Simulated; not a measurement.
## Formation energy of ThSb in the WC-type structure

Method: PBEsol, scalar-relativistic; no spin polarisation; PAW, 420 eV, 8×8×8 k-mesh, Gaussian smearing of 0.05 eV; PAW files: the program's generated set soft_2.

This is a trial structure; measured cells of the compound in the Crystallography Open Database are in space group Fm-3m (rock salt).

It takes space group P-6m2 (No. 187, hexagonal). The conventional cell has a = 4.173 Å, b = 4.173 Å, c = 4.144 Å, α = 90.00°, β = 90.00°, γ = 120.00°. Th (site symmetry -6m2) has 6 Sb at 3.18 Å as nearest neighbours. Sb (site symmetry -6m2) has 6 Th at 3.18 Å as nearest neighbours. (Neighbours are counted to 15 % beyond the shortest distance.)

The elements were computed in their standard states with the same datasets, cutoff and functional (metals past bismuth relaxed, though not below 94.5 % of their measured volumes, the rest of the way estimated from pressure and bulk modulus). Total energies depend on the potentials used, so only differences within one code and one set of settings carry meaning.

Energy of the relaxed cell (2 atoms, smearing extrapolated to zero): -19465.705 eV. Elements, in eV/atom: Th -13056.138, Sb -6408.086.

Problem. What is the formation energy?

Solution. [-19465.705 − (1 × -13056.138 + 1 × -6408.086)] / 2 = -0.74 eV/atom, or -71 kJ per mole of atoms.

The value is for 0 K, without zero-point energy. A negative value shows stability against the elements alone, not against other compounds or structures.

The calculation's cell holds 27 valence electrons, an odd number. Without magnetic order each band takes two, so one stays part-filled and the crystal must be a metal. (Only strong correlation, outside this picture, could make a Mott insulator of it.) A formal count (Th⁴⁺, Sb³⁻) leaves 1 electron a formula unit beyond the anions' closed shells. It goes into the bands above the anion p states, which fits the metal found.

Spin–orbit coupling, which matters for such heavy elements, is left out. Spin polarisation wasn't tried.

Wall-clock times with 2 atoms in the input, where recorded: PBEsol fixed-volume relaxation (4 runs), 16 to 17 s each; PBEsol single point, 17 s. They ran on 4 threads (processor not recorded). Launch command: `dft run input.yaml --threads 4 --pin off --max-ram 4096MiB --backend cpu --events-out ev --progress --plain --runs-dir out`. The times give a sense of scale, and aren't a controlled comparison. The program was a development build.
